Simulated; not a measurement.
One crystal and one scan (frozen-phonon scan) at two levels, PBE (plane waves to 420 eV, PAW, scalar-relativistic) and LDA (plane waves to 420 eV, PAW, scalar-relativistic), each from its own relaxed cell and on its own mesh. The cell shown is that of PBE.

PtAs$_{2}$ (space group Pa-3)

```
CELL_PARAMETERS angstrom
      6.05844     0.00000     0.00000
      0.00000     6.05844     0.00000
      0.00000     0.00000     6.05844
ATOMIC_POSITIONS crystal
  As 0.38339 0.38339 0.38339
  As 0.61661 0.61661 0.61661
  As 0.11661 0.61661 0.88339
  As 0.88339 0.38339 0.11661
  As 0.88339 0.11661 0.61661
  As 0.11661 0.88339 0.38339
  As 0.61661 0.88339 0.11661
  As 0.38339 0.11661 0.88339
  Pt 0.00000 0.00000 0.00000
  Pt 0.50000 0.00000 0.50000
  Pt 0.50000 0.50000 0.00000
  Pt 0.00000 0.50000 0.50000
```

The atoms are displaced by Q × the pattern below (from a DFPT mode at Γ, largest move 1; Q in Å), at fixed cell. It is one choice among 3 degenerate patterns.

| atom | x | y | z |
|---|---|---|---|
| As1 | -0.378 | -0.515 | 0.770 |
| As2 | -0.378 | -0.515 | 0.770 |
| As3 | -0.378 | -0.515 | -0.770 |
| As4 | -0.378 | -0.515 | -0.770 |
| As5 | -0.378 | 0.515 | -0.770 |
| As6 | -0.378 | 0.515 | -0.770 |
| As7 | -0.378 | 0.515 | 0.770 |
| As8 | -0.378 | 0.515 | 0.770 |
| Pt9 | 0.290 | 0.053 | 0.422 |
| Pt10 | 0.290 | 0.053 | -0.422 |
| Pt11 | 0.290 | -0.053 | -0.422 |
| Pt12 | 0.290 | -0.053 | 0.422 |

PtAs2 is run without spin polarisation. PtAs2 was relaxed with its symmetry unable to fall. Spin-orbit coupling is left out, though Pt is heavy. As the smearing reaches across the gap at some points, energies and forces of such displacements shift with the k mesh and the smearing. Percentages come from the unrounded values. Both scans cover Q from -0.280 to 0.280 Å.

Results of PBE:

* **Lattice constant a (Å)**: 6.058
* **Band gap of the relaxed cell, no spin-orbit coupling (eV)**: 0.11
* **Energy at Q = 0.280 Å (meV/cell)**: 6370
* **Harmonic wavenumber from the curvature (finite differences) (cm⁻¹ (negative: imaginary))**: 222
* **Space group of the distorted cell**: Pca2_1 (No. 29), lowered from Pa-3
* **Symmetry of the curve**: even: the same for both signs
* **Shape of the curve**: a single well with its minimum at or next to zero displacement

Estimate the LDA values.


```tsv
quantity	LDA	PBE − LDA
Lattice constant a (Å)	5.943	+0.115 (+1.9 %)
Band gap of the relaxed cell, no spin-orbit coupling (eV)	0.30	-0.19 (-63 %)
Energy at Q = 0.280 Å (meV/cell)	7724	-1354 (-18 %)
Harmonic wavenumber from the curvature (finite differences) (cm⁻¹ (negative: imaginary))	241	-19 (-8 %)
```

PBE gives the higher value for: lattice constant a. PBE gives the lower value for: band gap of the relaxed cell, no spin-orbit coupling; energy at Q = 0.280 Å; harmonic wavenumber from the curvature. Both give the same space group of the distorted cell: Pca2_1 (No. 29), lowered from Pa-3. Neither level is exact: the differences show how much the result hangs on the functional.

(For displaced atoms, the force is minus the slope of the energy, and its curvature is a force constant, which sets phonon frequencies.)
